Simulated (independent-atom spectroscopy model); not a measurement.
**Neutron scattering length density of LaGa₂**

Material: LaGa₂, density 6.495 g/cm³ (from a cell in the Crystallography Open Database). Calculated from tabulated bound coherent scattering lengths (real part) and cross sections, with absorption scaled as 1/v; nuclear scattering only.

Wavelength 2.36 Å.

| Quantity | Value |
| --- | --- |
| Scattering length density | 3.21 × 10⁻⁶ Å⁻² |
| Critical q | 0.0127 Å⁻¹ |
| Absorption coefficient | 0.267 cm⁻¹ |
| Incoherent coefficient | 0.0204 cm⁻¹ |
| N × coherent cross section (no crystal structure) | 0.307 cm⁻¹ |
| 1/e length, absorption and incoherent | 34.8 mm |
| X-ray scattering length density at Cu Kα (rₑNΣf₁, Henke) | 45.6 × 10⁻⁶ Å⁻² |
